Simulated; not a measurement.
Monolayer Y2NS2 (M2XT2 MXene (fcc sites)-type, P-3m1 in the vacuum cell, 5 atoms) under equal strain ε along x and y, atoms relaxed, the unnamed program at the r²SCAN+D4 level (PAW). Strained cells keep size and symmetry, so buckling is not allowed; words on stability below refer to the unstrained layer.

| ε (%) | tension xx (N/m) |
|---|---|
| -4 | ? |
| -2 | -1.94 |
| 0 | 0.00 |
| 2 | 1.72 |
| 4 | 3.39 |

### Question
Fit the shown tensions and predict the withheld one.

### Answer
A parabola gives σ = -0.03 + 91.9ε + (-169)ε² N/m, whose slope estimates C11 + C12. At ε = -0.04 that is -3.98 N/m. The run itself gave -3.96 N/m.

The layer was typed in or built on a layer type; whether it exists free-standing was not checked. Symmetry was held in the r²SCAN+D4 relaxation; its stability against distortions is not shown here. The workflow began spin-polarised and lost its moments.

Potentials: the later of the program's two PAW sets.
